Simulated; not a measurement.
A starting guess for Nb₃Sn:

```
CELL_PARAMETERS angstrom
      0.00000     3.54915     3.54915
      3.54915     0.00000     3.54915
      3.54915     3.54915     0.00000
ATOMIC_POSITIONS crystal
  Sn 0.00000 0.00000 0.00000
  Nb 0.50000 0.50000 0.50000
  Nb 0.25000 0.25000 0.25000
  Nb 0.75000 0.75000 0.75000
```

What pressure does the unnamed program at the PBE level (PAW) find here?

-18.9 GPa.

Cell and atoms are relaxed under the start's symmetry. What changes?

The volume shrinks by 15.6 % and the energy changes by -240 meV/atom; space group Fm-3m. Structure at the end of this first relaxation, on a coarse k-mesh:
```
CELL_PARAMETERS angstrom
      0.00000     3.35401     3.35401
      3.35401     0.00000     3.35401
      3.35401     3.35401     0.00000
ATOMIC_POSITIONS crystal
  Sn 0.00000 0.00000 0.00000
  Nb 0.50000 0.50000 0.50000
  Nb 0.25000 0.25000 0.25000
  Nb 0.75000 0.75000 0.75000
```

A made-up cell: these elements were put on the sites of a structure type; neither database checked (COD, Materials Project) lists it. It is not the phase usual at ambient conditions (space group No. 223). Symmetry was held in the PBE relaxation; its stability against distortions is not shown here. No spin polarisation was allowed. Spin–orbit coupling is left out wherever it is not named.

Potentials: the earlier of the program's two PAW sets.
